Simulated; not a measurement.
**Question.** PbF4 in space group I4/mmm (No. 139; Pb on 2a, F on 4e, F on 4c) is relaxed with PBE in a plane-wave PAW code. What lattice parameters of the conventional cell result?

**Answer.** a = 4.378 Å, c = 8.915 Å.

**Question.** Give the free coordinates with the occupied sites.

**Answer.** In one choice of origin and axes:

```tsv
atom	site	symmetry	x	y	z
Pb	2a	4/mmm	0.0000	0.0000	0.0000
F	4e	4mm	0.0000	0.0000	0.2230
F	4c	mmm.	0.0000	0.5000	0.0000
```

**Question.** Is it a metal or does it have a gap at this level?

**Answer.** A gap of 2.04 eV, indirect.

The workflow started from a Materials Project entry (that database holds measured and hypothetical structures alike); the Crystallography Open Database files this formula in space group No. 139, but the cells were not matched. Its standing as an ambient phase is unchecked. The cell was relaxed with PBE under the symmetry of its start; whether a distortion lowers the energy is not shown. The volume lies over 15 % above that of the usual cell of this phase: another minimum, or an error of the functional. A crystal of weakly bound layers computed without a dispersion correction: the cell and the soft elastic constants depend strongly on that. Scalar-relativistic: spin–orbit coupling is off unless named, which matters more the heavier the elements.

Potentials: the later of the program's two PAW sets.
